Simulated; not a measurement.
A starting guess for ScAg₃:

```xyz
4
Lattice="4.1987 0.0000 0.0000 0.0000 4.1987 0.0000 0.0000 0.0000 4.1987" Properties=species:S:1:pos:R:3 pbc="T T T"
Ag     0.0000     2.0993     2.0993
Ag     2.0993     2.0993     0.0000
Ag     2.0993     0.0000     2.0993
Sc     0.0000     0.0000     0.0000
```

**Question.** What pressure does DFT-r²SCAN with PAW potentials find here?

**Answer.** 0.5 GPa.

**Question.** Cell and atoms are relaxed under the start's symmetry. What changes?

**Answer.** The volume grows by 0.5 % and the energy changes by 0 meV/atom; space group Pm-3m. Structure at the end of this first relaxation, on a coarse k-mesh:
```xyz
4
Lattice="4.2056 0.0000 0.0000 0.0000 4.2056 0.0000 0.0000 0.0000 4.2056" Properties=species:S:1:pos:R:3 pbc="T T T"
Ag     0.0000     2.1028     2.1028
Ag     2.1028     2.1028     0.0000
Ag     2.1028     0.0000     2.1028
Sc     0.0000     0.0000     0.0000
```

The start of the workflow was typed in or built on a structure type; neither database checked (COD, Materials Project) lists it. Whether it is the stable phase at ambient conditions was not checked. The cell was relaxed with r²SCAN under the symmetry of its start; whether a distortion lowers the energy is not shown. No spin polarisation was allowed.

Potentials: the earlier of the program's two PAW sets. The files were generated under PBE; for other functionals the program regenerates the frozen cores, and for LDA and PBEsol the local potential too.
